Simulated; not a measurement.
With DFT-PBE with PAW potentials, Te₂Ru in the orthorhombic phase (Pnnm; Te on 4g, Ru on 2a) relaxes to a = 5.348 Å, b = 6.467 Å, c = 4.068 Å. Ru has 6 nearest neighbours from 2.65 Å (octahedral). Its formation energy from the elements is -0.31 eV/atom, with no fitted shifts.

The Kohn–Sham gap is 0.28 eV (indirect).

The first step of the workflow began from a Materials Project structure, measured or hypothetical; the Crystallography Open Database files this formula in space group No. 58, but the cells were not matched. Whether it is the stable phase at ambient conditions was not checked. The PBE relaxation kept the symmetry of its start; whether a distortion lowers the energy is not shown. The run is not spin-polarised. The references are the lowest solids computed at this level, not always the standard phases. Spin–orbit coupling is left out wherever it is not named.

Potentials: the earlier of the program's two PAW sets.
